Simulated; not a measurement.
Values for one crystal, relaxed and computed with PBEsol in a plane-wave PAW code; other levels are named.

```yaml
volume_per_atom: 21.33 Å³
band_gap: 1.07 eV (indirect)
Highest zone-centre frequency (without LO–TO term): 343 cm^-1
Formation energy from the elements (no fitted shifts): -1.28 eV/atom
valence_band_maximum: at X
debye_temperature_from_the_elastic_constants: 215 K
Static dielectric constant ε0 (ions relaxed, cell fixed): 18.9
```

Problem. Which of these materials gives this?
A. GaN, wurtzite
B. AlN, zinc blende
C. BeS, zinc blende
D. LaN, zinc blende

Solution. D, LaN, zinc blende

Space group F-43m (zinc blende). The start of the workflow was typed in or built on a structure type; neither database checked (COD, Materials Project) lists it. COD files the formula under space group No. 225, so this cell is another polymorph or a model. Whether it is the stable phase at ambient conditions was not checked. The PBEsol relaxation kept the symmetry of its start; phonons on a q-mesh show no instability. The references are the lowest solids computed at this level, not always the standard phases (solids in place of the gases). Spin–orbit coupling is left out wherever it is not named.

Potentials: the earlier of the program's two PAW sets. The files were generated under PBE; for other functionals the program regenerates the frozen cores, and for LDA and PBEsol the local potential too.
